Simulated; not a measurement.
HfN in space group Pm-3m (No. 221; Hf on 3c, N on 3d) at seven volumes, DFT-PBEsol with PAW potentials, scaled uniformly. One row is withheld.

```
V (Å³/atom)  P (GPa)
-----------  -------
12.765         23.08
13.185         14.20
13.606          6.57
14.027          0.00
14.448         -5.66
14.869        -10.53
15.290             ?
```

Task: Fit the shown pressures and predict the withheld one.

Result: Third-order Birch–Murnaghan: P = (3/2)B₀(x^(7/2) − x^(5/2))[1 + (3/4)(B′ − 4)(x − 1)] with x = (V₀/V)^(2/3). Least squares on the six rows gives V₀ = 14.027 Å³/atom, B₀ = 202.9 GPa, B′ = 3.99. At V = 15.290, x = 0.9441 and P = -14.73 GPa. The run itself gave -14.72 GPa.

The start of the workflow was typed in or built on a structure type; neither database checked (COD, Materials Project) lists it. It is not the phase usual at ambient conditions (space group No. 225). The PBEsol relaxation kept the symmetry of its start; its stability against distortions is not shown here. No spin polarisation was allowed. Scalar-relativistic: spin–orbit coupling is off unless named, which matters more the heavier the elements.

Potentials: the earlier of the program's two PAW sets. The files were generated under PBE; for other functionals the program regenerates the frozen cores, and for LDA and PBEsol the local potential too.
